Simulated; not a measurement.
Values for one crystal, relaxed and computed with plane-wave PAW PBEsol; other levels are named.

```yaml
volume_per_atom: 9.54 Å³
electronic_character: metallic (no gap)
Density of states at the Fermi level: 0.81 states/eV per atom (mean over ±0.08 eV)
Formation energy from the elements (no fitted shifts): 0.24 eV/atom
```

Which compound is it?
A. CoIrN2, R-3m (Co on 3b, Ir on 3a, N on 6c)
B. MoN2, R3m (Mo on 3a, N on 3a, N on 3a)
C. Si2BN, R3m (B on 3a, N on 3a, Si on 3a, Si on 3a)
D. ZnGaNO, P3m1 (Pearson symbol hP8)

A, CoIrN2, R-3m (Co on 3b, Ir on 3a, N on 6c)

The start of the workflow was typed in or built on a structure type; neither database checked (COD, Materials Project) lists it. Whether it is the stable phase at ambient conditions was not checked. Symmetry was held in the PBEsol relaxation; whether a distortion lowers the energy is not shown. The final state is ferromagnetic, the only order run, not a proven ground state. Its formation energy is positive at this level, so the cell may be metastable or incomplete. No Hubbard U is applied. The references are the lowest solids computed at this level, not always the standard phases (solids in place of the gases). Scalar-relativistic: spin–orbit coupling is off unless named, which matters more the heavier the elements.

Potentials: the earlier of the program's two PAW sets. The files were generated under PBE; for other functionals the program regenerates the frozen cores, and for LDA and PBEsol the local potential too.
